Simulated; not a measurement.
Data sheet: MgSe (DFT)

MgSe:
```
CELL_PARAMETERS angstrom
      0.00000     2.99755     2.99755
      2.99755     0.00000     2.99755
      2.99755     2.99755     0.00000
ATOMIC_POSITIONS crystal
  Se 0.75000 0.75000 0.75000
  Mg 0.00000 0.00000 0.00000
```

Space group F-43m (No. 216), zinc blende; conventional cell a = b = c = 5.995 Å, α = β = γ = 90.00°.

Method: PBE in a plane-wave PAW code. Structure relaxed to zero pressure with the same functional. Other levels are named where they apply.

**Cell and energy**

```yaml
volume_per_atom: 26.93 Å³
density: 3.18 g/cm³
Formation energy from the elements (no fitted shifts): -1.26 eV/atom
```

**Electronic structure**

```yaml
band_gap: 2.54 eV (direct)
valence_band_maximum: at Γ
conduction_band_minimum: at Γ
electron_effective_mass: 0.19 mₑ (isotropic)
Electron effective mass with spin–orbit coupling: 0.19 mₑ (isotropic)
Hole effective mass, band 1 of 3 at the edge: 1.2 along [100], 13 along [110], 3.1 along [111] (mₑ)
Hole effective mass, band 2 of 3 at the edge: 1.2 along [100], 1.2 along [110], 3.1 along [111] (mₑ)
Hole effective mass, band 3 of 3 at the edge: 0.23 along [100], 0.20 along [110], 0.19 along [111] (mₑ)
Hole effective mass with spin–orbit coupling, band 1 of 2 at the edge: 1.2 along [100], 2.3 along [110], 3.0 along [111] (mₑ)
Hole effective mass with spin–orbit coupling, band 2 of 2 at the edge: 0.30 along [100], 0.27 along [110], 0.26 along [111] (mₑ)
HSE06 gap on the PBE cell: 3.51 eV
Gap with spin–orbit coupling: 2.42 eV
```

**Mechanics**

```yaml
Bulk modulus (Birch–Murnaghan fit): 44.9 GPa
Pressure derivative B′: 4.1
Elastic constants (relaxed ions, GPa): C11 = 57.3, C12 = 38.8, C44 = 23.5
mechanical_stability: stable (all eigenvalues of C positive)
hill_bulk_and_shear_moduli: 45.0 and 16.2 GPa
Young's modulus: 43.4 GPa
Poisson's ratio: 0.34
debye_temperature_from_the_elastic_constants: 252 K
Piezoelectric stress constants (proper, relaxed ions, C/m²): e14 = e25 = e36 = -0.17
```

**Dielectric response**

```yaml
Electronic dielectric constant ε∞ (DFPT): 4.67
Static dielectric constant ε0 (ions relaxed, cell fixed): 7.30
Born charges (a third of the trace): Se -1.91, Mg +1.91 e
Largest static χ(2) component: 13 pm/V
```

**Phonons**

```yaml
Highest zone-centre frequency (without LO–TO term): 261 cm⁻¹
zone_centre_stability: no imaginary mode at Γ
dynamical_stability_on_the_path: stable (no imaginary branch)
zero_point_energy: 34.0 meV/atom
Vibrational entropy at 300 K: 33.3 J/(K·mol of atoms)
```

**Charges**

```yaml
bader_charges: Se -1.60, Mg +1.60 e
```

A made-up cell: these elements were put on the sites of a structure type; the Crystallography Open Database copy checked does not list it. COD files the formula under space group No. 225. Its standing as an ambient phase is unchecked. The PBE relaxation kept the symmetry of its start. Signs of piezoelectric constants follow the polarity of the cell as given. The references are the lowest solids computed at this level, not always the standard phases. Scalar-relativistic: spin–orbit coupling is off unless named, which matters more the heavier the elements.

Potentials: the later of the program's two PAW sets.
